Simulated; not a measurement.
Simulated powder pattern, Cu Kα1, λ = 1.54056 Å (kinematic, ideal powder, no thermal factors, no anomalous dispersion; the 30 strongest lines at most, above 1 %, up to 2θ = 90°):

```tsv
2θ (°)	I/Imax (%)
23.78	100
32.84	42
34.89	30
39.19	5.4
40.18	2.2
42.66	17
48.67	18
53.46	27
56.24	19
57.30	9.0
61.27	16
62.56	10
68.86	6.0
71.62	5.2
73.67	4.2
76.35	6.2
78.68	8.2
79.58	7.3
82.20	3.2
83.03	6.1
84.24	1.3
86.77	6.6
89.05	3.1
```

The pattern belongs to a structure relaxed with plane-wave PAW HSE06.

**Question.** Pick the material that matches.
(A) LiTaO3, R3c (Li on 6a, Ta on 6a, O on 18b)
(B) SrRuO3, cubic perovskite
(C) Ba2HfO4, I4/mmm (Ba on 4e, Hf on 2a, O on 4c, O on 4e)
(D) ZnO, P6_3mc (Pearson symbol hP12)

**Answer.** A, LiTaO3, R3c (Li on 6a, Ta on 6a, O on 18b)

**Question.** Give the lattice parameters.

**Answer.** a = 5.139 Å, c = 13.782 Å.

Symmetry was held in the HSE06 relaxation. The run is not spin-polarised. Spin–orbit coupling is left out wherever it is not named.

Potentials: the later of the program's two PAW sets.
